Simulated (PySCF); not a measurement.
# BrF3Ge (SMILES [F][Ge]([F])([F])[Br]): properties at several levels of theory

**Molecular properties.** Dipole moment: 1.78 D (CAM-B3LYP/def2-TZVP, PySCF) [1]. Dipole moment: 1.63 D (PBE/def2-TZVP, PySCF) [1]. Highest occupied level: -11.26 eV (CAM-B3LYP/def2-TZVP, PySCF) [1]. Highest occupied level: -8.48 eV (PBE/def2-TZVP, PySCF) [1]. Mean static polarisability: 42.5 bohr³ (CAM-B3LYP/def2-TZVP, PySCF) [1]. Mean static polarisability: 45.0 bohr³ (PBE/def2-TZVP, PySCF) [1]. Orbital gap: 10.17 eV (CAM-B3LYP/def2-TZVP, PySCF) [1]. Orbital gap: 5.35 eV (PBE/def2-TZVP, PySCF) [1].

[1] gas phase, geometry PBE0-D3(BJ)/def2-SVP.

Levels differ between rows, so values are not all on one footing.
